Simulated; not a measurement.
Si3Ge (P-4m2), relaxed and computed with several functionals (plane waves, PAW).

```tsv
functional	a (Å)	c (Å)	V (Å³/atom)	gap (eV)	ΔH_f (eV/atom)	B₀ by P(V) fit (GPa)	electron conductivity mass (mₑ)
PBEsol	3.881	5.478	20.63	0.25	0.01	87.4	0.28
PBE	[?]	[?]	[?]	[?]	[?]	[?]	[?]
r²SCAN	3.886	5.488	20.72	0.56	0.01	90.8	0.29
```

Task: Fill in the missing entries.

Result: 
- PBE, a (Å): 3.914
- PBE, c (Å): 5.527
- PBE, V (Å³/atom): 21.17
- PBE, gap (eV): 0.39
- PBE, ΔH_f (eV/atom): 0.02
- PBE, B₀ by P(V) fit (GPa): 81.4
- PBE, electron conductivity mass (mₑ): 0.29

Typed or built starts, not in the databases checked: Si3Ge, P-4m2 (Si on 2g, Si on 1a, Ge on 1c). All cells were relaxed under the symmetry of their starts (and spin orders); stability against distortions was not tested throughout. Scalar-relativistic: spin–orbit coupling is off unless named, which matters more the heavier the elements.

Potentials: the earlier of the program's two PAW sets. The files were generated under PBE; for other functionals the program regenerates the frozen cores, and for LDA and PBEsol the local potential too.

The program is a plane-wave DFT code.

Formation energies count from the lowest solids of the elements computed at the same level, not from gases.
